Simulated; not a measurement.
**ScSb$_{2}$I$_{2}$ in the program, settings compared**

input.yaml:

```yaml
crystal:
  lattice:
    - [5.224951, 0.0, 0.0]
    - [-2.612475, 4.524942, 0.0]
    - [0.0, 0.0, 8.498954]
  atoms:
    - { symbol: Sc, position: [0.0, 0.0, 0.0] }
    - { symbol: I, position: [0.3333, 0.6667, 0.6315] }
    - { symbol: I, position: [0.6667, 0.3333, 0.3685] }
    - { symbol: Sb, position: [0.3333, 0.6667, 0.246] }
    - { symbol: Sb, position: [0.6667, 0.3333, 0.754] }
  symmetry: { tolerance: 0.0003 }
kpoints:
  mp_grid: { grid: [4, 4, 2], shift: [0, 0, 0] }
magnetization:
  spin_polarized: false
scf:
  occupations: { method: fermi_dirac }
hamiltonian:
  pseudopotentials: { kind: paw }
  xc: r2scan
basis:
  ecutwfc: 500
output:
  forces: true
  stress: true
  eigenvalues: true
relax:
  max_steps: 40
  cell: {}
```

Run with:

```bash
dft run input.yaml --threads 1 --pin off --max-ram 2560MiB --backend cpu --events-out ev --progress --plain --runs-dir out
```

Origin of the cell: a known structure type with other elements, at an estimated volume, so it need not be a known compound.

The smearing width isn't typed, so it takes its default of 0.1 eV.

Output of this run (shortened):

```
Warning: the atoms were moved onto the symmetric positions of the space group found under crystal.symmetry.tolerance 3.0e-4 (fractional; no operation is sought that the atoms, as they stand i […]
Pseudopotentials: kind: paw
Pseudopotential: Sc, paw, valence charge 11, recommended cutoff 500 eV (meta_gga), Sc.paw
Pseudopotential: I, paw, valence charge 17, recommended cutoff 500 eV (meta_gga), I.paw
Pseudopotential: Sb, paw, valence charge 15, recommended cutoff 500 eV (meta_gga), Sb.paw
Functional definition: r2SCAN
  exchange = r2scan_x(k0 = k0, k1 = k1, a1 = a1)
  correlation = r2scan_c
Crystal: 5 atoms, lattice volume = 200.937 Å³
Basis set: ecut = 500 eV, 5143 PW (Γ), exchange–correlation on 160×160×256 points (64 copies of the dense FFT grid, shifted against one another)
Bands: 45, of which v1, the nominal top of the filled ones, is band 38 counted from 1 (37 counted from 0)
[… 12 lines left out …]
Initial density: superposition of atomic densities (neutral atoms: chi_scale 0, normalization atom), corrected by the library's trained network
Functional: x = r2scan, c = r2scan; τ floored in thin density (d = 2e-4 eV/Å³)
SCF iter   1: F=—  HF=-30191.766284 eV  Δρ=1.01e-2  dr2=5.37e-1  dr2_τ=1.06e-2
SCF iter   2: F=—  HF=-30191.738704 eV  Δρ=3.06e-3  dr2=1.64e-2  dr2_τ=7.28e-3
SCF iter   3: F=—  HF=-30191.745521 eV  Δρ=1.14e-3  dr2=6.02e-3  dr2_τ=1.55e-4
SCF iter   4: F=—  HF=-30191.745941 eV  Δρ=3.71e-4  dr2=9.38e-4  dr2_τ=4.08e-6
SCF iter   5: F=—  HF=-30191.745982 eV  Δρ=1.29e-4  dr2=4.52e-5  dr2_τ=1.26e-6
SCF iter   6: F=—  HF=-30191.746055 eV  Δρ=3.39e-5  dr2=5.12e-6  dr2_τ=6.99e-8
SCF iter   7: F=—  HF=-30191.746055 eV  Δρ=1.48e-5  dr2=1.12e-6  dr2_τ=9.05e-9
SCF iter   8: F=-30191.746055 eV  HF=-30191.746055 eV  Δρ=4.77e-6  dr2=9.27e-8  dr2_τ=1.37e-9
relax step   1: F+E_penalty+E_count = -30191.746055 eV  Δ(F+E_penalty+E_count) = +0.000e0 eV  max|allowed force component| = 1.383e0 eV/Å  Δτ_max = 0.0000 Å  P = -1.742 GPa  Ω = 200.937 Å³  ( […]
relax step   2: F+E_penalty+E_count = -30192.521946 eV  Δ(F+E_penalty+E_count) = -7.759e-1 eV  max|allowed force component| = 1.219e0 eV/Å  Δτ_max = 0.1950 Å  P = -2.098 GPa  Ω = 194.641 Å³ […]
relax step   3: F+E_penalty+E_count = -30193.247528 eV  Δ(F+E_penalty+E_count) = -7.256e-1 eV  max|allowed force component| = 1.282e0 eV/Å  Δτ_max = 0.1950 Å  P = -1.485 GPa  Ω = 185.894 Å³ […]
relax step   4: F+E_penalty+E_count = -30193.800974 eV  Δ(F+E_penalty+E_count) = -5.534e-1 eV  max|allowed force component| = 1.335e0 eV/Å  Δτ_max = 0.1926 Å  P = -1.147 GPa  Ω = 181.155 Å³ […]
relax step   5: F+E_penalty+E_count = -30194.318828 eV  Δ(F+E_penalty+E_count) = -5.179e-1 eV  max|allowed force component| = 1.367e0 eV/Å  Δτ_max = 0.1918 Å  P = -0.692 GPa  Ω = 177.649 Å³ […]
[… 6 lines left out …]
relax step  12: F+E_penalty+E_count = -30195.977799 eV  Δ(F+E_penalty+E_count) = -1.605e-1 eV  max|allowed force component| = 1.455e-1 eV/Å  Δτ_max = 0.0936 Å  P = +0.131 GPa  Ω = 195.439 Å³ […]
relax step  13: F+E_penalty+E_count = -30195.985723 eV  Δ(F+E_penalty+E_count) = -7.925e-3 eV  max|allowed force component| = 2.245e-2 eV/Å  Δτ_max = 0.0423 Å  P = +0.016 GPa  Ω = 200.433 Å³ […]
relax step  14: F+E_penalty+E_count = -30195.985781 eV  Δ(F+E_penalty+E_count) = -5.788e-5 eV  max|allowed force component| = 1.371e-2 eV/Å  Δτ_max = 0.0128 Å  P = -0.007 GPa  Ω = 201.036 Å³ […]
relax step  15: F+E_penalty+E_count = -30195.985907 eV  Δ(F+E_penalty+E_count) = -1.260e-4 eV  max|allowed force component| = 4.120e-4 eV/Å  Δτ_max = 0.0046 Å  P = -0.001 GPa  Ω = 200.881 Å³ […]
relax step  16: F+E_penalty+E_count = -30195.986246 eV  Δ(F+E_penalty+E_count) = -3.391e-4 eV  max|allowed force component| = 4.570e-4 eV/Å  Δτ_max = 0.0000 Å  P = +0.002 GPa  Ω = 200.881 Å³  stress off target by 5.85e-3 GPa […]
SCF 16 converged in 8 iterations: F = -30195.986246 eV  dr2 = 3.81e-12
basis re-selected at this cell: Δ(F+E_penalty+E_count) = -3.391e-4 eV, ΔP = +0.003 GPa vs the last step (what re-selecting the basis moved, of the pressure what is left beyond the Pulay corre […]
SCF converged after 8 iterations
Free energy (F): -30195.986246 eV
Harris-Foulkes:  -30195.986246 eV  (|F-HF|=0.00e0)
Internal energy: -30195.959979 eV  (E = F + TS)
E sigma→0 (E₀):  -30195.973113 eV
Entropy (-TS):   -0.026267 eV (-5.253 meV/atom)
Fermi energy:    6.347941 eV
--- Per-component energies (eV) ---
  E_band       = -1505.858690
  E_kinetic    = 1049.300861
  E_local      = -10335.832900  (includes V_loc(G=0)·N_el)
  E_nonlocal   = 626.288871
  E_hartree    = 4864.339653
  E_xc         = -595.740064
  E_vxc        = -625.634932  (∫ρ·V_xc dr)
  E_paw        = -19844.509026  (= ΣΔE_a)
  E_vpaw       = -1988.649945  (= ΣTr[D̂ρ^β])
  E_aug_tail   = -0.000061  (compensation charges beyond the density's cutoff)
  E_vtau       = 39.989970  (kinetic-family band-sum trace: ∫τ·v_τ [+ j·A + Jᵃ·Aᵃ] dr)
  E_ewald      = -5960.727001
  E_core_change = 0.919688  (= ΣΔE_core)
  E_smearing   = -0.026267  (= −TS)
  Σ components = -30195.986246   (vs F -30195.986246, Δ=0.00e0)
--- Forces (eV/Å), atoms counted from 1 ---
  atom   1  Sc     0.000000     0.000000     0.000000
  atom   2  I     -0.000000     0.000000     0.000180
  atom   3  I      0.000000    -0.000000    -0.000180
  atom   4  Sb    -0.000000     0.000000     0.000457
  atom   5  Sb     0.000000    -0.000000    -0.000457
  max |Σ_I F_I| component: 5.55e-17 eV/Å
--- Stress (GPa, compression-positive) ---
        0.005845      -0.000000       0.000000
       -0.000000       0.005845       0.000000
        0.000000      -0.000000      -0.005691
  P = ⅓ Tr σ = 0.0020 GPa (0.020 kbar)
--- Relaxed structure (15 steps of the walk, 14 accepted, 1 SCFs on fresh bases) ---
  F+E_penalty+E_count = -30195.986246 eV   max|allowed force component| = 4.570e-4 eV/Å   (the final SCF, on the basis selected at the relaxed cell)
  cell:  # Å, volume = 200.8814 Å³
    - [5.338112, -2.949e-7, 0.0]
    - [-2.669056, 4.622940, 3.442e-18]
    - [0.0, 6.465e-18, 8.140177]
  atoms:
    - { symbol: Sc, position: [0.0, 0.0, 1.959e-18] }
    - { symbol: I, position: [0.333333, 0.666667, 0.688852] }
    - { symbol: I, position: [0.666667, 0.333333, 0.311148] }
    - { symbol: Sb, position: [0.333333, 0.666667, 0.040844] }
    - { symbol: Sb, position: [0.666667, 0.333333, 0.959156] }
```

The same input was run again with these changes:

1. `scf.algorithm` default → density_mixing
2. `hamiltonian.pseudopotentials` { kind: paw } → { kind: nc }
3. `kpoints.mp_grid.shift` [0, 0, 0] → [0.5, 0.5, 0.5]; `basis.ecutrho_ratio` default → 4

```csv
run,end,SCF iterations,volume (Å³/atom),max force component (eV/Å),gap on mesh (eV),moment (μB),ΔE(σ→0) (meV/atom)
base,converged,136,40.18,0.000,–,–,0
1,converged,136,40.18,0.000,–,–,0.00
2,relaxation steps ran out,269,–,–,–,–,–
3,cut by time,194,–,–,–,–,–
```

Energies are compared only where functional, datasets, charge and starting cell are the same.

Caveats of the base run: no moments, though an odd count or open d shells may carry them; no spin-orbit coupling, though heavy elements are present; the k mesh is coarse if the cell is a metal; the relaxation held the start's symmetry, so the end may be a saddle point.

Time of the base run: 390 s of wall time on 1 CPU thread(s) of a shared host, from the program's own first density.
